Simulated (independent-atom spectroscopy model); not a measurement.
Calculated for a thin film: kinematic factor at the mean atomic weight, Rutherford cross section in the laboratory frame with L'Ecuyer screening, area = atoms × cross section. Energy loss, isotope splitting and nuclear resonances are left out, resolution is ideal, and atoms about as light as the ion give no peak. Conditions: 2.3 MeV ⁴He ions, scattering angle 160°.

Problem. Which composition gives this spectrum?

```tsv
energy (keV)	relative intensity
178	1.2
853	31.5
1733	85.7
1767	100.0
```

In this model the signal per atom, relative to the largest, is 0.00579 for the peak at 178, 0.0786 for the peak at 853, 0.857 for the peak at 1733, 1.00 for the peak at 1767.

A. Li₄MnCo₃O₈
B. Li₂MnCoO₄
C. Li₅MnCo₂O₈
D. Li₄Mn₃Co₅O₁₆

Solution. B. Assignments: 178 Li, 853 O, 1733 Mn, 1767 Co. Intensity over signal per atom gives Li 1.2/0.00579 ≈ 200, O 31.5/0.0786 ≈ 400, Mn 85.7/0.857 ≈ 100, Co 100.0/1.00 ≈ 100, in the ratio 2 : 4 : 1 : 1.
